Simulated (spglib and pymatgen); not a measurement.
Space group Pmn2₁ (No. 31); a = 3.2985 Å, b = 4.5905 Å, c = 5.3021 Å, α = β = γ = 90.00°

```csv
atom,site,symmetry,x,y,z
In,2a,m..,0.0000,0.7279,0.0003
H,2a,m..,0.0000,0.8011,0.4791
O,2a,m..,0.5000,0.4772,0.1385
O,2a,m..,0.0000,0.9816,0.3640
```

Question: How many optical modes are there at Γ, of which symmetry, and which show in IR and Raman spectra?

Answer: Point group mm2, 8 atoms in the primitive cell, 24 modes. Γ = 8A1 + 4A2 + 4B1 + 8B2. Acoustic: A1 + B1 + B2. IR active: 7A1 + 3B1 + 7B2. Raman active: 7A1 + 4A2 + 3B1 + 7B2. Silent: none. (Labels as in phonopy's character tables, standard setting.)

The structure is the DFT-relaxed one (GGA, GGA+U or r2SCAN) of Materials Project entry mp-504535. By spglib and pymatgen, symprec 0.01 Å.
